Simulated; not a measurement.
Input:

Ti2BiN:
```cif
data_Bi2N2Ti4
_chemical_formula_sum 'Ti4 Bi2 N2'
_space_group_name_H-M_alt 'P 1'
_space_group_IT_number 1
_cell_length_a 3.26643
_cell_length_b 3.26643
_cell_length_c 12.99079
_cell_angle_alpha 90.000
_cell_angle_beta 90.000
_cell_angle_gamma 120.000
loop_
_space_group_symop_operation_xyz
  'x, y, z'
loop_
_atom_site_label
_atom_site_type_symbol
_atom_site_fract_x
_atom_site_fract_y
_atom_site_fract_z
_atom_site_occupancy
Ti1 Ti 0.33333 0.66667 0.57371 1
Ti2 Ti 0.66667 0.33333 0.42629 1
Ti3 Ti 0.66667 0.33333 0.07371 1
Ti4 Ti 0.33333 0.66667 0.92629 1
Bi1 Bi 0.33333 0.66667 0.25000 1
Bi2 Bi 0.66667 0.33333 0.75000 1
N1 N 0.00000 0.00000 0.00000 1
N2 N 0.00000 0.00000 0.50000 1
```

This is the PBEsol-relaxed structure.

### Question
All from plane-wave PAW PBEsol, unless another level is named. Estimate the electronic character.

### Answer
metallic (no gap).

### Question
Give the density of states at the Fermi level.

### Answer
0.47 states/eV per atom (mean over ±0.08 eV).

### Question
What about the formation energy from the elements (no fitted shifts)?

### Answer
-1.03 eV/atom.

### Question
Predict the gap with spin–orbit coupling.

### Answer
none (metallic).

Space group P6_3/mmc. The start of the workflow was typed in or built on a structure type; neither database checked (COD, Materials Project) lists it. Whether it is the stable phase at ambient conditions was not checked. The cell was relaxed with PBEsol under the symmetry of its start; its stability against distortions is not shown here. The workflow began spin-polarised and lost its moments. The references are the lowest solids computed at this level, not always the standard phases (solids in place of the gases). Scalar-relativistic: spin–orbit coupling is off unless named, which matters more the heavier the elements.

Potentials: the later of the program's two PAW sets.
